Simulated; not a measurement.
NiO$_{2}$:
```
NiO2
1.0
    4.89369     0.00000     0.00000
    0.00000     4.89369     0.00000
    0.00000     0.00000    26.00000
Ni O
2 4
Direct
  0.00000   0.00000   0.50000
  0.50000   0.50000   0.50000
  0.25000   0.75000   0.50000
  0.75000   0.25000   0.50000
  0.25000   0.25000   0.50000
  0.75000   0.75000   0.50000
```
The run is spin-polarised, in an antiferromagnetic order, which is not the lowest state found.
The layer is periodic in x and y and isolated along z.

Relaxed with r²SCAN+D4.

Question: All from plane-wave PAW r²SCAN+D4, unless another level is named. Give the Bader charges.

Answer: Ni +1.47, O -0.74 e.

Space group P4/mmm (flat square MX2-type). The layer was typed in or built on a layer type; whether it exists free-standing was not checked. It is flat by the symmetry kept. Symmetry was held in the r²SCAN+D4 relaxation, as lowered by the spin order; whether a distortion lowers the energy is not shown. The final state is antiferromagnetic and not the ground state: a run started ferromagnetic ended lower in energy, with a large net moment. The charges are those of the antiferromagnetic state. No Hubbard U is applied. For itinerant 3d metals, meta-GGAs of the SCAN family and hybrids are commonly reported to give too large moments.

Potentials: the later of the program's two PAW sets.
